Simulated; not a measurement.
Data:

OsO₄:
Space group I-42m (No. 121); a = b = 4.2844 Å, c = 7.7612 Å, α = β = γ = 90.00°

```csv
atom,site,symmetry,x,y,z
Os,2b,-42m,0.0000,0.0000,0.5000
O,8i,..m,0.2706,0.2706,0.1252
```
(The calculation used a cell of 5 atoms; values per cell refer to that cell.)

This is the LDA-relaxed structure.

Problem. All from the unnamed program at the LDA level (PAW), unless another level is named. Estimate the Born charges (a third of the trace).

Solution. Os +3.02, O -0.75 e.

Problem. And the Bader charges?

Solution. Os +2.68, O -0.67 e.

Problem. Predict the electronic dielectric constant ε∞ (DFPT).

Solution. 3.22 (xx = yy), 3.35 (zz).

The workflow started from a Materials Project entry (that database holds measured and hypothetical structures alike); the Crystallography Open Database copy checked does not list it. COD files the formula under space group No. 5, so this cell is another polymorph or a model. Its standing as an ambient phase is unchecked. The cell was relaxed with LDA under the symmetry of its start; its stability against distortions is not shown here. No spin polarisation was allowed. A crystal of weakly bound molecules computed without a dispersion correction: the cell and the soft elastic constants depend strongly on that. Spin–orbit coupling is left out wherever it is not named.

Potentials: the later of the program's two PAW sets.
